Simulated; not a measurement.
hypothetical VN (zinc blende)

```
CELL_PARAMETERS angstrom
      0.00000     2.19141     2.19141
      2.19141     0.00000     2.19141
      2.19141     2.19141     0.00000
ATOMIC_POSITIONS crystal
  N  0.75000 0.75000 0.75000
  V  0.00000 0.00000 0.00000
```

The volume is varied about the relaxed value V₀ at fixed cell shape. Symmetry pins the atoms to their sites.

Computed with PBEsol (plane waves to 420 eV, PAW, scalar-relativistic). k mesh 18×18×18 (Γ-centred), Fermi-Dirac smearing 0.05 eV. E stands for the smeared free energy. Compression counts positive. VN is run without spin polarisation. VN was placed on the zincblende prototype; in this space group it isn't among the measured cells at hand, so it is a hypothetical phase, unless it forms under other conditions; the measured ambient cells at hand have space group No. 225. VN was relaxed with its symmetry unable to fall. The zero of ΔE is the relaxed starting cell.

### Question
Predict the ΔE (eV/atom) and P (GPa) at V/V₀ = 0.940, 0.955, 1.015, 1.045, 1.060.

### Answer
| V/V₀ | ΔE (eV/atom) | P (GPa) |
|---|---|---|
| 0.940 | 0.033 | 17.9 |
| 0.955 | 0.018 | 12.9 |
| 1.015 | 0.002 | -3.7 |
| 1.045 | 0.016 | -10.2 |
| 1.060 | 0.027 | -13.1 |

(Under strain, the slope of the energy per volume gives the stress and its curvature an elastic modulus.)
